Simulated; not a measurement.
A comparison from first-principles data. When phonons scatter at every half wavelength, the thermal conductivity falls to a floor that sound speeds and atom density alone fix.

α-quartz SiO2 serves as the reference. High-temperature limit of the Cahill–Pohl model. A layer 20 nm thick carries 1 GW/m².

Computed with a plane-wave PAW program. v_l, v_t, Young's modulus: r²SCAN, elastic tensor, Hill average; volume per atom: r²SCAN, relaxed cell; gap: r²SCAN.

Started from generated or typed cells, with no claim that the phase is known: Al2O3 (bixbyite). Runs started from generated or typed cells of the structure named: BaHfO3; ZnS; MgO. No claim is made that these are known or stable phases: Mg2ZnO3 (P-3m1, hP6). Over 15 meV/atom above the lowest phase of their formula at hand: Al2O3 (bixbyite) (40 meV/atom, r²SCAN), ZrO2 (17 meV/atom, r²SCAN). Spin–orbit coupling is left out unless named; in separate runs it moves the gap by BaHfO3 −0.09 eV (r²SCAN); it moves the gap of ZrO2 by under 0.05 eV.

| crystal | v_l (km/s) | v_t (km/s) | V (Å³/atom) | Young's modulus (GPa) | E_g (eV) |
|---|---|---|---|---|---|
| BaHfO3 (cubic perovskite) | 6.18 | 3.63 | 14.58 | 270 | 4.19 |
| α-quartz SiO2, reference | 6.07 | 4.09 | 12.62 | 95.7 | 6.60 |
| ZnS (wurtzite) | 5.51 | 2.92 | 19.59 | 91.9 | 2.78 |
| Al2O3 (bixbyite) | 10.48 | 6.07 | 8.77 | 355 | 6.31 |
| ZrO2 (Pca2₁) | 7.63 | 4.23 | 11.39 | 273 | 4.40 |
| MgO (rock salt) | 9.82 | 6.12 | 9.29 | 319 | 5.69 |
| MgF2 (rutile) | 7.48 | 4.15 | 10.85 | 140 | 8.07 |
| KMgF3 (cubic perovskite) | 6.80 | 4.03 | 12.62 | 127 | 8.30 |
| KZnF3 (cubic perovskite) | 5.83 | 3.14 | 13.25 | 103 | 4.64 |
| Mg2ZnO3 (P-3m1, hP6) | 8.12 | 4.68 | 9.44 | 261 | 3.90 |

Model: κ_min = k_B n^(2/3)(v_l + 2v_t)/2.48 = 0.5567 (v_l + 2v_t)/V^(2/3); drop = flux × thickness/κ_min; relative value = κ_min/κ_min,ref.

**Question.** Compute κ_min, temperature drop and relative κ_min for KMgF3, showing the steps.

**Answer.** 
1. κ_min = 0.5567 × (6.80 + 2 × 4.03)/12.62^(2/3) = 1.526 W/(m·K)
2. temperature drop: 1 GW/m² × 20 nm/1.526 = 13 K
3. relative κ_min: 1.526/1.464 = 1.04

**Question.** Which order results for relative κ_min (lowest first)?

**Answer.** The same steps for every row:

| crystal | κ_min (W/(m·K)) | temperature drop (K) | κ_min (relative) |
|---|---|---|---|
| BaHfO3 (cubic perovskite) | 1.254 | 16 | 0.86 |
| α-quartz SiO2, reference | 1.464 | 14 | 1.00 |
| ZnS (wurtzite) | 0.869 | 23 | 0.59 |
| Al2O3 (bixbyite) | 2.961 | 6.8 | 2.02 |
| ZrO2 (Pca2₁) | 1.769 | 11 | 1.21 |
| MgO (rock salt) | 2.779 | 7.2 | 1.90 |
| MgF2 (rutile) | 1.792 | 11 | 1.22 |
| KMgF3 (cubic perovskite) | 1.526 | 13 | 1.04 |
| KZnF3 (cubic perovskite) | 1.204 | 17 | 0.82 |
| Mg2ZnO3 (P-3m1, hP6) | 2.179 | 9.2 | 1.49 |

In order of relative κ_min, lowest first: ZnS (0.59 ± 0.013), KZnF3 (0.82 ± 0.018), BaHfO3 (0.86 ± 0.019), α-quartz SiO2 (1.00 ± 0.022), KMgF3 (1.04 ± 0.023), ZrO2 (1.21 ± 0.027) ≈ MgF2 (1.22 ± 0.027), Mg2ZnO3 (P-3m1, hP6) (1.49 ± 0.033), MgO (1.90 ± 0.042), Al2O3 (bixbyite) (2.02 ± 0.045). The ± follows from allowances picked for this note (v_l 3 %, v_t 3 %, volume per atom 1 %), carried to first order and added in quadrature, each row's own inputs moving alone; ≈ joins neighbours closer than their two ± added in quadrature. For a heat-blocking layer, where a lower κ_min is better, 3 of 9 candidates do clearly better than the reference.

**Question.** How does κ_min go with Young's modulus in this set, and what is the usual reason?

**Answer.** κ_min rises with Young's modulus in these rows (rank correlation 0.79 over 10 rows). The usual reason: stiff bonds mean fast sound.

κ_min estimates the floor for disordered forms near or above the Debye temperature; it is no prediction for the crystal, which as a rule conducts more, and far more where bonds are stiff. Only crystals with gaps over 1.2 eV at this level were drawn, so that electrons carry little heat when undoped. Where several phases of a formula are at hand, those over 0.1 eV/atom above the lowest were not drawn (by r²SCAN where it compared them, else by the largest value; a layered or molecular lowest phase counts only with a dispersion term); other phases could lie lower still. Crystals of Pb, Bi, Tl or Hg, those whose gap spin–orbit coupling moves by over 0.3 eV, and those of Te, I or Sb with no such test at hand were not drawn. The rows are a sample and no shortlist: familiar crystals first, some related and some not, whatever their agreement with measurement; tables with many equal figures were not kept. Limits of the draw: no hydrogen; for moduli and speeds, an anisotropy index under 2.5, no layered crystals; no unfamiliar magnets, and cubic perovskites only if shown or known to be stable. As a rule kept out of such tables: 4f compounds, open-shell compounds run without a Hubbard term, cells found unstable in the tests at hand, cells close to a higher symmetry, and runs set to a pressure or over 12 % in volume from the crystal's fullest run.
